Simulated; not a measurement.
Fe₁₁Si₅:
```
Fe11Si5
1.0
    5.53561     0.00000     0.00000
    0.00000     5.53561     0.00000
    0.00000     0.00000     5.53561
Fe Si
11 5
Cartesian
  1.39971   4.13590   4.13590
  4.13590   1.39971   1.39971
  1.39971   1.39971   4.13590
  4.13590   4.13590   1.39971
  4.13590   1.39971   4.13590
  1.39971   4.13590   1.39971
  4.13590   4.13590   4.13590
  1.39971   1.39971   1.39971
  2.76781   0.00000   0.00000
  0.00000   2.76781   0.00000
  0.00000   0.00000   2.76781
  2.76781   2.76781   2.76781
  0.00000   2.76781   2.76781
  2.76781   0.00000   2.76781
  2.76781   2.76781   0.00000
  0.00000   0.00000   0.00000
```
The run started spin-polarised and ended ferromagnetic.

Relaxed with r²SCAN.

Problem. Which orbitals make up the states near the Fermi level in DFT-r²SCAN with PAW potentials?

Solution. Within 0.5 eV of the Fermi level: Fe 3d 89 %, Si 3p 5 %. Projections are on Löwdin-orthogonalised atomic valence shells; empty p or d shells of many metals are not among them.

Problem. Tabulate the density of states.

Solution. States/eV per cell of 16 atoms, in 0.25 eV bins, energy from the Fermi level.

```
E (eV)  total  Fe 3d  Si 3p  Fe 4s
------  -----  -----  -----  -----
-7.85    0.09   0.03   0.02   0.01
-7.60    0.50   0.07   0.27   0.13
-7.35    2.01   0.34   1.03   0.51
-7.10    3.95   0.80   1.95   0.89
-6.85    6.82   1.69   3.13   1.39
-6.60    5.46   1.70   2.22   0.93
-6.35    4.95   1.67   1.96   0.77
-6.10    3.24   1.13   1.32   0.46
-5.85    4.98   2.00   1.92   0.69
-5.60    8.05   4.10   2.72   0.90
-5.35   10.37   5.99   3.24   0.79
-5.10    8.82   5.06   2.78   0.74
-4.85    9.81   5.71   3.03   0.73
-4.60    8.08   4.42   2.60   0.77
-4.35   13.75   8.79   3.48   1.14
-4.10   18.60  13.99   3.37   0.82
-3.85   24.32  19.93   3.48   0.32
-3.60    9.40   7.24   1.60   0.24
-3.35    8.99   6.29   1.83   0.45
-3.10    8.76   6.60   1.21   0.49
-2.85   11.19   9.14   0.93   0.39
-2.60    9.44   8.05   0.64   0.29
-2.35   21.00  18.78   0.96   0.59
-2.10   27.90  25.63   0.94   0.40
-1.85   34.20  31.11   1.44   0.27
-1.60   22.41  20.42   0.78   0.29
-1.35   13.81  12.68   0.35   0.19
-1.10   17.10  15.48   0.65   0.33
-0.85   20.75  18.99   0.49   0.40
-0.60   22.51  21.00   0.49   0.32
-0.35   21.97  20.45   0.51   0.29
-0.10    9.80   8.70   0.45   0.21
0.15     8.89   7.71   0.64   0.20
0.40     7.95   6.22   1.03   0.39
0.65     4.10   2.63   0.93   0.26
0.90     3.69   2.20   0.93   0.24
1.15     5.07   3.67   0.84   0.21
1.40    14.40  12.39   1.08   0.32
1.65    21.54  19.49   1.09   0.27
1.90    17.70  15.81   1.05   0.24
2.15    17.32  14.52   1.61   0.43
2.40     8.95   6.21   1.52   0.35
2.65     5.95   3.40   1.44   0.29
2.90     5.36   2.75   1.41   0.28
3.15     5.54   2.53   1.43   0.31
3.40     4.38   1.78   1.26   0.25
3.65     4.14   1.54   1.23   0.25
3.90     3.52   1.28   1.06   0.22
4.15     4.05   1.23   1.18   0.44
4.40     4.46   1.17   1.23   0.68
4.65     4.19   0.86   0.99   1.07
```

Space group Pm-3m. The first step of the workflow began from a Materials Project structure, measured or hypothetical; the Crystallography Open Database copy checked does not list it. Its standing as an ambient phase is unchecked. The cell was relaxed with r²SCAN under the symmetry of its start; whether a distortion lowers the energy is not shown. The final state is ferromagnetic, the only order run, not a proven ground state. Other orbital occupations within this spin state were not tried. For itinerant 3d metals, meta-GGAs of the SCAN family and hybrids are commonly reported to give too large moments.

Potentials: the later of the program's two PAW sets.
